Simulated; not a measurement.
Ti in space group P6/mmm (No. 191; Ti on 1a, Ti on 2d) at seven volumes, the unnamed program at the PBEsol level (PAW), shape and atoms relaxed at each. One row is withheld.

```
V (Å³/atom)  P (GPa)
-----------  -------
14.984         13.33
15.478          8.27
15.972             ?
16.466          0.00
16.960         -3.37
17.454         -6.31
17.947         -8.87
```

Fit the shown pressures and predict the withheld one.

P = (3/2)B₀(x^(7/2) − x^(5/2))[1 + (3/4)(B′ − 4)(x − 1)] with x = (V₀/V)^(2/3). Least squares on the six rows gives V₀ = 16.466 Å³/atom, B₀ = 120 GPa, B′ = 3.51. At V = 15.972, x = 1.0205 and P = 3.86 GPa. The run itself gave 3.85 GPa.

This is a known high-pressure phase of the composition, computed here at zero pressure and temperature. The PBEsol relaxation kept the symmetry of its start; of distortions, only those at the zone centre were tested. No spin polarisation was allowed.

Potentials: the earlier of the program's two PAW sets. The files were generated under PBE; for other functionals the program regenerates the frozen cores, and for LDA and PBEsol the local potential too.
